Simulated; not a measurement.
A run. Input:

Input:
```yaml
crystal:
  lattice:
    - [3.4463376498, -2.4463255412, 0.0]
    - [3.4463376498, 2.4463255412, 0.0]
    - [0.0, 0.0, 6.9018670299]
  atoms:
    - { symbol: Ba, position: [0.7499343483, 0.2500656517, 0.25] }
    - { symbol: Ba, position: [0.2500656517, 0.7499343483, 0.75] }
kpoints:
  mp_grid: { grid: [8, 8, 5] }
  band_path:
    path:
      - [[0.0, 0.0, 0.0], [0.5, 0.5, 0.0], [0.3759658608, 0.6240341392, 0.0]]  # Γ-Y-F_0
      - [[-0.3759658608, 0.3759658608, 0.0], [0.0, 0.0, 0.0], [0.0, 0.0, 0.5], [-0.3759658608, 0.3759658608, 0.5]]  # Δ_0-Γ-Z-B_0
      - [[0.3759658608, 0.6240341392, 0.5], [0.5, 0.5, 0.5], [0.5, 0.5, 0.0]]  # G_0-T-Y
      - [[0.0, 0.0, 0.0], [0.0, 0.5, 0.0], [0.0, 0.5, 0.5], [0.0, 0.0, 0.5], [0.5, 0.5, 0.5]]  # Γ-S-R-Z-T
    npoints: 6
basis: { xc_grid: 2 }
hamiltonian:
  xc: pbesol
  pseudopotentials: { paw: { folder: ./paw }, kind: paw_fr }
magnetization: { noncollinear: true, spin_orbit: true }
scf:
  n_extra_bands: 12
  convergence: { dr2_threshold: 0.0000000001 }
  occupations: { method: gaussian, width: 0.05 }
output: { eigenvalues: true }
```

Output (shortened):

```
Pseudopotential: Ba, paw, valence charge 10
Functional definition: PBEsol
non-collinear run that drives no moment, with spin-orbit …
Crystal: 2 atoms, lattice volume = 116.377 Å³
Basis set: ecut = 420 eV, 2289 PW (Γ), exchange–correlation on 60×60×96 points (8 copies of the dense FFT grid, shifted against one another)
Bands: 32, of which v1, the nominal top of the filled ones, is band 20 counted from 1 (19 counted from 0)
Symmetry: 8 space group operations + 8 with time reversal
k-points: 63 of 320
Projection manifold: j_resolved (fully-relativistic pseudo-atomic orbitals)
SCF iter   1: F=—  HF=-11734.854271 eV  |F-HF|=—  |Δ(HF+E_count)|=         —  Δρ=5.39e-3  dr2=2.64e-2  dr2_m=0.00e0 (ungated)  ethr=3.10e-3  |M|=0.00e0 ∫|m|=0.00e0 μB  |m|>n=0.0e0 m-floor=0.0e0 τ_xc=0.0e0  β_m=0.30  ⟨swp⟩=10.0  Hψ=6197  notcnv=0  defer=10
preconditioner: auto → Kerker (q_TF=auto, 2.034 Å⁻¹)
spin=Noncollinear: Kerker preconditioning applied to the charge; magnetization (m_x, m_y, m_z) channels mix plain (no charge-response kernel on spin).
SCF iter   2: F=—  HF=-11734.855533 eV  |F-HF|=—  |Δ(HF+E_count)|=   1.26e-3  Δρ=3.96e-3  dr2=1.52e-2  dr2_m=0.00e0 (ungated)  ethr=1.32e-4  |M|=0.00e0 ∫|m|=0.00e0 μB  |m|>n=0.0e0 m-floor=0.0e0 τ_xc=0.0e0  β_m=0.65  ⟨swp⟩=1.3  Hψ=1293  notcnv=0  defer=82
SCF iter   3: F=—  HF=-11734.858935 eV  |F-HF|=—  |Δ(HF+E_count)|=   3.40e-3  Δρ=6.00e-4  dr2=5.34e-4  dr2_m=0.00e0 (ungated)  ethr=7.60e-5  |M|=0.00e0 ∫|m|=0.00e0 μB  |m|>n=0.0e0 m-floor=0.0e0 τ_xc=0.0e0  β_m=0.82  ⟨swp⟩=2.6  Hψ=1610  notcnv=0  defer=82
SCF iter   4: F=—  HF=-11734.859090 eV  |F-HF|=—  |Δ(HF+E_count)|=   1.55e-4  Δρ=2.08e-4  dr2=6.94e-5  dr2_m=0.00e0 (ungated)  ethr=2.67e-6  |M|=0.00e0 ∫|m|=0.00e0 μB  |m|>n=0.0e0 m-floor=0.0e0 τ_xc=0.0e0  β_m=0.91  ⟨swp⟩=1.2  Hψ=981  notcnv=0  defer=82
SCF iter   5: F=—  HF=-11734.859118 eV  |F-HF|=—  |Δ(HF+E_count)|=   2.80e-5  Δρ=4.12e-5  dr2=2.16e-6  dr2_m=0.00e0 (ungated)  ethr=3.47e-7  |M|=0.00e0 ∫|m|=0.00e0 μB  |m|>n=0.0e0 m-floor=0.0e0 τ_xc=0.0e0  β_m=0.96  ⟨swp⟩=1.9  Hψ=933  notcnv=0  defer=82
SCF iter   6: F=—  HF=-11734.859188 eV  |F-HF|=—  |Δ(HF+E_count)|=   6.97e-5  Δρ=8.29e-6  dr2=1.30e-7  dr2_m=0.00e0 (ungated)  ethr=1.08e-8  |M|=0.00e0 ∫|m|=0.00e0 μB  |m|>n=0.0e0 m-floor=0.0e0 τ_xc=0.0e0  β_m=0.98  ⟨swp⟩=1.1  Hψ=872  notcnv=0  defer=82
SCF iter   7: F=—  HF=-11734.859188 eV  |F-HF|=—  |Δ(HF+E_count)|=   8.43e-9  Δρ=9.81e-7  dr2=8.45e-10  dr2_m=0.00e0 (ungated)  ethr=6.49e-10  |M|=0.00e0 ∫|m|=0.00e0 μB  |m|>n=0.0e0 m-floor=0.0e0 τ_xc=0.0e0  β_m=0.99  ⟨swp⟩=2.3  Hψ=1365  notcnv=0  defer=82
SCF iter   8: F=-11734.859188 eV  HF=-11734.859188 eV  |F-HF|=3.09e-11  |Δ(HF+E_count)|=  3.60e-10  Δρ=2.17e-7  dr2=2.94e-11  dr2_m=0.00e0 (ungated)  ethr=1.00e-12  |M|=0.00e0 ∫|m|=0.00e0 μB  |m|>n=0.0e0 m-floor=0.0e0 τ_xc=0.0e0  ⟨swp⟩=9.0  Hψ=3802  notcnv=0
SCF 1 converged in 8 iterations: F = -11734.859188 eV  dr2 = 2.94e-11
NSCF: frozen V_eff on 70 k-points
SCF converged after 8 iterations
Magnetization: |M| = 0.0000 μB,  M = (+0.0000, +0.0000, +0.0000) μB
Absolute magnetization: 0.0000 μB (∫|m|)
  site 0: m = (+0.0000, +0.0000, +0.0000) μB, |m| = 0.0000 μB  (R = 1.74 Å)
  site 1: m = (+0.0000, +0.0000, +0.0000) μB, |m| = 0.0000 μB  (R = 1.74 Å)
Free energy (F): -11734.859188 eV
Harris-Foulkes:  -11734.859188 eV  (|F-HF|=3.09e-11)
Internal energy: -11734.857043 eV  (E = F + TS)
E sigma→0 (E₀):  -11734.858115 eV
Entropy (-TS):   -0.002145 eV (-1.073 meV/atom)
Fermi energy:    6.302187 eV
--- Per-component energies (eV) ---
  E_band       = -157.501235
  E_kinetic    = 316.484778
  E_local      = -770.213896  (includes V_loc(G=0)·N_el)
  E_nonlocal   = 187.718336
  E_hartree    = 223.264837
  E_xc         = -389.832396
  E_vxc        = -252.023794  (∫ρ·V_xc dr)
  E_paw        = -10229.239971  (= ΣΔE_a)
  E_vpaw       = -85.996360  (= ΣTr[D̂ρ^β])
  E_aug_tail   = -0.000006  (compensation charges beyond the density's cutoff)
  E_ewald      = -1073.343353
  E_core_change = 0.304628  (= ΣΔE_core)
  E_smearing   = -0.002145  (= −TS)
  E_closure    = 0.000000  (closes the sum)
  Σ components = -11734.859188   (vs F -11734.859188, Δ=0.00e0)
  [band-id]    e_kinetic+e_local+e_nonlocal+2·e_hartree+e_vxc+e_vpaw+e_augmentation_tail = -157.501268   (vs E_band -157.501235, Δ=-3.24e-5)
--- Band table (eV; the first three rows and the last of 63) ---
  k-point 0: bands = ["-22.3466", "-22.3466", "-22.2849", "-22.2849", "-8.9527", "-8.9527", "-8.7199", "-8.7199", "-7.0667", "-7.0667", "-6.6930", "-6.6930", "-6.5970", "-6.5970", "-6.5969", "-6.5969", "3.5525", "3.5525", "5.3963", "5.3963", "7.0021", …
  k-point 1: bands = ["-22.3408", "-22.3408", "-22.2909", "-22.2909", "-8.9293", "-8.9293", "-8.7409", "-8.7409", "-7.0274", "-7.0274", "-6.6845", "-6.6845", "-6.6480", "-6.6480", "-6.6069", "-6.6069", "3.7578", "3.7578", "5.3304", "5.3304", "7.0871", …
  k-point 2: bands = ["-22.3255", "-22.3255", "-22.3064", "-22.3064", "-8.8692", "-8.8692", "-8.7972", "-8.7972", "-6.9195", "-6.9195", "-6.7750", "-6.7750", "-6.6617", "-6.6617", "-6.6321", "-6.6321", "4.3039", "4.3039", "4.9562", "4.9562", "7.3311", …
  k-point 62: bands = ["-22.2689", "-22.2689", "-22.2551", "-22.2551", "-9.0103", "-9.0103", "-8.9818", "-8.9818", "-7.0715", "-7.0715", "-7.0667", "-7.0667", "-6.9347", "-6.9347", "-6.8241", "-6.8241", "5.9662", "5.9662", "6.0439", "6.0439", "6.2594", …
```

Cost: about 100 core-seconds (a rough figure) on shared cores.

Space group I4/mmm (nearly bcc (W type)). The cell lies within 0.08 Å of space group Im-3m (bcc (W type)), so the lower symmetry may be a remainder of the relaxation. Symmetry was held in the PBEsol relaxation; of distortions, only those at the zone centre were tested. Point labels and valley counts follow the cell and symmetry of the run, lower than the named group.

Potentials: the earlier of the program's two PAW sets. The files were generated under PBE; for other functionals the program regenerates the frozen cores, and for LDA and PBEsol the local potential too.

The program is a plane-wave DFT code.
